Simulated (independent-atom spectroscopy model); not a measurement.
Model calculation of the refractive index n = 1 − δ + i β from Henke atomic scattering factors, independent atoms; the tables cover 30 eV to 30 keV.

The intended calculation: LiErO₂, density 6.831 g/cm³, photon energy 1486.7 eV.

Q: The run returned δ = 3.171e-05 and β = 2.452e-05. What was wrong with the input?

A: The density was typed ten times too small, and δ and β scale with it. The sound input gives δ = 3.171e-04 and β = 2.452e-04. The typed input was:

```yaml
formula: LiErO2
density: 0.6831   # g/cm3
photon_energy: 1486.7   # eV
```
